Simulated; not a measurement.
Relaxed-ion elastic tensor of GdN (rock salt, space group No. 225) in GPa (Voigt order), the unnamed program at the r²SCAN level (PAW); density 9.24 g/cm³, 15.38 Å³ per atom.

```tsv
	1	2	3	4	5	6
1	310	82.8	82.8	0.0	0.0	0.0
2	82.8	310	82.8	0.0	0.0	0.0
3	82.8	82.8	310	0.0	0.0	0.0
4	0.0	0.0	0.0	113	0.0	0.0
5	0.0	0.0	0.0	0.0	113	0.0
6	0.0	0.0	0.0	0.0	0.0	113
```

Question: Is the crystal mechanically stable?

Answer: Yes: the smallest eigenvalue of C is 113 GPa.

Question: Work out the Voigt, Reuss and Hill averages.

Answer: K_V = 159, K_R = 159, K_H = 159; G_V = 113, G_R = 113, G_H = 113 GPa.

Question: Give Young's modulus, Poisson's ratio, Pugh's ratio and the universal anisotropy index.

Answer: E = 9KG/(3K + G) = 274 GPa; ν = 0.21; K/G = 1.40 (brittle by the Pugh limit of 1.75); A_U = 5G_V/G_R + K_V/K_R − 6 = 0.00.

Question: Estimate the sound speeds and the Debye temperature.

Answer: v_l = √((K + 4G/3)/ρ) = 5790 m/s, v_t = √(G/ρ) = 3500 m/s, mean 3870 m/s; Θ = (h/k)(3n/4πV)^(1/3) v_m = 463 K.

Space group Fm-3m (rock salt). The r²SCAN relaxation kept the symmetry of its start. Magnetic state: ferromagnetic, chosen from 3 collinear starts compared on coarse meshes (ties went to the first, and starts can fall back to one state), not a proven ground state. Caveat: open 4f shells can settle in a state that is not the lowest. Other orbital occupations within this spin state were not tried. No Hubbard U is applied. As this level gives no gap, shear constants depend on the k-mesh and smearing (Fermi–Dirac, 0.1 eV here). Spin–orbit coupling is left out wherever it is not named.

Potentials: the later of the program's two PAW sets.
